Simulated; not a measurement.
Ge2Mo (MoSi2 or CaC2 type), relaxed with r²SCAN (plane waves, PAW): a = b = 3.3191 Å, c = 8.1909 Å, α = β = γ = 90.00°.

```
Quantity              Value
--------------------  -----
ΔH_f (eV/atom)        -0.10
B₀ by P(V) fit (GPa)    176
```

**Question.** The same phase is relaxed and computed with LDA in the same code. What are the cell and these values now?

**Answer.** a = b = 3.2761 Å, c = 8.1265 Å, α = β = γ = 90.00°.

- ΔH_f (eV/atom): -0.24
- B₀ by P(V) fit (GPa): 188

Standing as an ambient phase not checked: Ge2Mo, MoSi2 or CaC2 type. All cells were relaxed under the symmetry of their starts (and spin orders); stability against distortions was not tested throughout. Rows with no word on spin ran without spin polarisation. Scalar-relativistic: spin–orbit coupling is off unless named, which matters more the heavier the elements.

Potentials: the later of the program's two PAW sets.

The program is a plane-wave DFT code.

Formation energies count from the lowest solids of the elements computed at the same level, not from gases.
